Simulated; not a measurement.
# Pa (I4/mmm), phonons: input and output

Method: PBEsol, all-electron LAPW, scalar-relativistic.

The atoms were relaxed beforehand by PAW in this fixed cell.

The structure is one entry of a database and needn't be the stable phase.

Launched as:

```sh
dft run input.yaml --threads 2 --pin off --max-ram 5120MiB --backend cpu --events-out ev --progress --plain --runs-dir out
```

input.yaml:

```yaml
crystal:
  lattice:
    - [-1.9625, 1.9625, 1.619]
    - [1.9625, -1.9625, 1.619]
    - [1.9625, 1.9625, -1.619]
  atoms:
    - { symbol: Pa, position: [0.0, 0.0, 0.0] }
kpoints:
  mp_grid: { grid: [18, 18, 18] }
scf:
  occupations: { method: fermi_dirac, width: 0.1 }
hamiltonian:
  xc: pbesol
  pseudopotentials: { kind: all_electron, lapw: { basis_error: 0.001 } }
phonons:
  qmesh: [2, 2, 2]
  qpath:
    path:
      - [0.0, 0.0, 0.0]
      - [0.0, 0.0, 0.5]
      - [-0.5, 0.5, 0.5]
      - [0.0, 0.0, 0.0]
      - [0.4201431133, 0.4201431133, -0.4201431133]
      - [-0.4201431133, 0.5798568867, 0.4201431133]
      - [-0.5, 0.5, 0.5]
      - [0.0, 0.0, 0.5]
      - [0.25, 0.25, 0.25]
    npoints: 6
  temperatures: { t_min: 0, t_max: 1000, t_step: 100 }
```

The program printed:

```
Warning: RAYON_NUM_THREADS=2 ignored (pool sized by the plan → 2); use --threads N
LAPW: plane waves up to 7.635 Å⁻¹, error target 1.0e-3 eV per atom; small_component_spin mean_spin; Pa in spheres of 1.558 Å, 31 of its electrons in bands, Dirac shells [] (how accurate: ...
band count auto-derived: 25 (N_el = 31.0; filled up to band 16; 20 by the electrons, moments and atoms)
Engine: dft, x86_64-unknown-linux-gnu
Pseudopotentials: kind: all_electron
Pseudopotential: Pa, LAPW, valence charge 31, lapw/all_electron/scalar/gaussian/Pa, Koelling and Harmon's equation, gaussian nucleus
Functional definition: PBEsol
  exchange = pbesol_x
  correlation = pbesol_c
Crystal: 2 atoms, lattice volume = 49.883 Å³
Basis set: ecut = 222.0721609275414 eV, 377 PW (Γ), FFT grids on a1, a1+a2+a3, a3, exchange–correlation at level 2
Bands: 50, of which v1, the nominal top of the filled ones, is band 31 counted from 1 (30 counted from 0)
Symmetry: 8 space group operations
k-points: 775 of 2916
Non-local potential: Pa, projectors of the file, none
Initial density: superposition of atomic densities (chi_scale 0.1, normalization cell)
[... 173 lines left out ...]
  supercell 1 (2 cells, vectors [1, 0, 0], [0, 2, 0], [0, 0, 1] in multiples of the cell's): 2 displaced members by 0.01 Å; free energy -1479435.340262 eV; taken off its force constants: by the sum rule 1.8e-5, by the ...
  symmetry images taken by strict's conditions (phonons.symmetry_images: auto; settled by no image being taken that strict refuses)
  supercell 2 (2 cells, vectors [1, 0, 0], [0, 1, 0], [0, 0, 2] in multiples of the cell's): 2 displaced members by 0.01 Å; free energy -1479435.340262 eV; taken off its force constants: by the sum rule 8.9e-5, by the ...
  symmetry images taken by strict's conditions (phonons.symmetry_images: auto; settled by no image being taken that strict refuses)
  supercell 3 (2 cells, vectors [0, 1, 1], [-1, -1, 0], [0, 0, 2] in multiples of the cell's): 2 displaced members by 0.01 Å; free energy -1479435.340262 eV; taken off its force constants: by the sum rule 2.4e-5, by the ...
  symmetry images taken by strict's conditions (phonons.symmetry_images: auto; settled by no image being taken that strict refuses)
  q = [0.0000, 0.0000, 0.0000] (star 1, supercell 1; hermiticity 0.00e0, symmetrization 0.00e0): 0.00 0.00 0.00
  q = [0.0000, 0.0000, -0.5000] (star 2, supercell 2; hermiticity 2.45e-16, symmetrization 8.77e-16): 15.41 59.37 96.43
  q = [0.0000, -0.5000, 0.0000] (star 4, supercell 1; hermiticity 2.45e-16, symmetrization 4.44e-16): 62.23 65.42 115.71
  q = [-0.5000, -0.5000, -0.5000] (star 1, supercell 3; hermiticity 2.45e-16, symmetrization 1.61e-15): 75.86 88.40 88.40
  joined force constants: q→R imaginary residual 0.00e0
  density of states and harmonic sums: on the 26×26×22 q-mesh, interpolated from the force constants of a 2×2×2 supercell (no non-analytic term)
  largest difference from the sums on the solved wave vectors: F 7.68e-2 eV, S 1.09e-4 and C_V 3.23e-5 eV/K
```

The calculation finished and met its thresholds.

### Phonons on the q mesh

Harmonic phonons of a crystal by Kohn-Sham DFT at the given cell, standard atomic masses, acoustic sum rule imposed; negative wavenumbers are unstable modes; one row a degenerate set, branches counted upwards.

- Unstable phonons: no

| point | q a (r.l.u.) | q b (r.l.u.) | q c (r.l.u.) | branch | phonon wavenumber (cm⁻¹) | degeneracy |
| --- | --- | --- | --- | --- | --- | --- |
| N | 0.5 | 0 | 0 | 1 | 62.2 | 1 |
| N | 0.5 | 0 | 0 | 2 | 65.4 | 1 |
| N | 0.5 | 0 | 0 | 3 | 115.7 | 1 |
| X | 0.5 | 0.5 | 0 | 1 | 15.4 | 1 |
| X | 0.5 | 0.5 | 0 | 2 | 59.4 | 1 |
| X | 0.5 | 0.5 | 0 | 3 | 96.4 | 1 |
| M | 0.5 | 0.5 | 0.5 | 1 | 75.9 | 1 |
| M | 0.5 | 0.5 | 0.5 | 2 | 88.4 | 2 |

Harmonic thermodynamics:

Sums over wave vectors interpolated from the q mesh.

```json
{
  "Zero point energy": "13.22 meV/atom"
}
```

| temperature (K) | phonon heat capacity (k_B/atom) | phonon entropy (k_B/atom) | phonon free energy (meV/atom) |
| --- | --- | --- | --- |
| 100 | 2.732 | 3.261 | 0.17 |
| 200 | 2.929 | 5.237 | -37.33 |
| 300 | 2.968 | 6.434 | -87.95 |
| 400 | 2.982 | 7.29 | -147.3 |
| 500 | 2.988 | 7.956 | -213.1 |
| 600 | 2.992 | 8.501 | -284 |
| 700 | 2.994 | 8.963 | -359.3 |
| 800 | 2.995 | 9.363 | -438.3 |
| 900 | 2.996 | 9.715 | -520.6 |
| 1000 | 2.997 | 10.03 | -605.7 |

Caveats: open f shell, the state may not be the lowest; responses of metals move with mesh and smearing; no spin-orbit coupling on heavy atoms; a very soft zone-boundary mode, near an instability or sensitive to the mesh; coarse q mesh.

Time and hardware: 11 min on 2 threads of AMD EPYC 9R45 96-Core Processor (Zen 5), on a shared host, peak memory 4.5 GiB.
